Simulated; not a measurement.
An ordered 4-atom cell of AlBP₂ on the zincblende lattice (R3m), relaxed with r2SCAN, was run in a PAW code under altered settings. All numbers are computed, without spin polarisation but where a row says otherwise.

```
B Al P
1.0
     1.76468    1.01884    5.95041
    -1.76468    1.01884    5.95041
     0.00000   -2.03768    5.95041
B Al P
1 1 2
Direct
  0.99794 0.99794 0.99794
  0.49873 0.49873 0.49873
  0.36594 0.36594 0.36594
  0.88739 0.88739 0.88739
```

The base run's other keys:
```yaml
kpoints:
  mp_grid: { grid: [4, 4, 4] }
hamiltonian:
  xc: hse06
scf:
  occupations: { method: fixed }
  n_extra_bands: 5
```

It takes 17 iterations with 1249 plane waves at 420 eV and 13 k points, and leaves a mean stress of -0.41 GPa. The gap over this mesh is 1.433 eV. It ran on 4 threads of Arm Neoverse V1 (shared host).

Outcomes, with energy and stress as changes against the base:
```tsv
setting	outcome	ΔF (meV/atom)	Δ mean stress (GPa)	gap on the mesh (eV)	iterations	wall time
PBE hybrid, exx coeff 0.05, unscreened	converged	–	+1.5	1.014	12	9.3 s
PBE hybrid, exx coeff 0.4, omega 0.2078 1/Å	converged	–	-1.1	1.873	20	12 s
scf.mixing.ndim: 2	converged	0.0	0.0	1.433	16	10 s
```
A dash marks a value that wasn't obtained or can't be compared. Stress is positive in compression. The base took 11 s.

- PBE hybrid, exx coeff 0.05, unscreened. That is 5 % exact exchange, at all ranges, against HSE06's 25 % screened at 0.208 1/Å. The mean stress moves by +1.5 GPa and the gap on the mesh by -0.419 eV (to 1.014). Totals of different functionals aren't comparable.
- PBE hybrid, exx coeff 0.4, omega 0.2078 1/Å. That is 40 % exact exchange, screened with ω = 0.2078 1/Å, against HSE06's 25 % screened at 0.208 1/Å. The mean stress moves by -1.1 GPa and the gap on the mesh by +0.440 eV (to 1.873). Totals of different functionals aren't comparable.

Within 1 meV an atom, 0.1 GPa and 0.005 eV of the base stay: scf.mixing.ndim: 2.

The program warns that its thresholds are loose for a hybrid's stress.

The meshes of the hybrids are coarse, so their gaps aren't converged to the digits shown.
